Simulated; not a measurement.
NaSnN in space group P6_3mc (No. 186; Sn on 2a, Na on 2b, N on 2b) under volume change, the unnamed program at the PBE level (PAW), shape and atoms relaxed at each volume.

```
V (Å³/atom)  E − E(relaxed) (meV/atom)  P (GPa)  gap on the k-mesh (eV)
-----------  -------------------------  -------  ----------------------
16.399                            27.0     5.86                    1.36
16.939                             ___      ___                     ___
17.480                             2.7     1.62                    1.07
18.020                             0.0     0.00                    0.94
18.561                             2.3    -1.34                    0.82
19.102                             8.7    -2.43                    0.71
19.642                             ___      ___                     ___
```

### Question
Some entries are withheld; supply them.

### Answer

- 19.642, E − E(relaxed) (meV/atom): 18.4
- 19.642, P (GPa): -3.31
- 19.642, gap on the k-mesh (eV): 0.62
- 16.939, E − E(relaxed) (meV/atom): 11.3
- 16.939, P (GPa): 3.56
- 16.939, gap on the k-mesh (eV): 1.21

### Question
What does a third-order Birch–Murnaghan fit give for V₀, B₀ and B′?

### Answer
V₀ = 18.02 Å³/atom, B₀ = 48.5 GPa, B′ = 5.3.

### Question
How does the gap respond to pressure near equilibrium?

### Answer
dE_g/d ln V ≈ -4.1 eV, so dE_g/dP = −(dE_g/d ln V)/B₀ ≈ 85 meV/GPa (for the gap sampled on this mesh).

The workflow started from an entry of the Crystallography Open Database (COD, 220 K). Its standing as an ambient phase is unchecked. Symmetry was held in the PBE relaxation; whether a distortion lowers the energy is not shown. Scalar-relativistic: spin–orbit coupling is off unless named, which matters more the heavier the elements.

Potentials: the later of the program's two PAW sets.
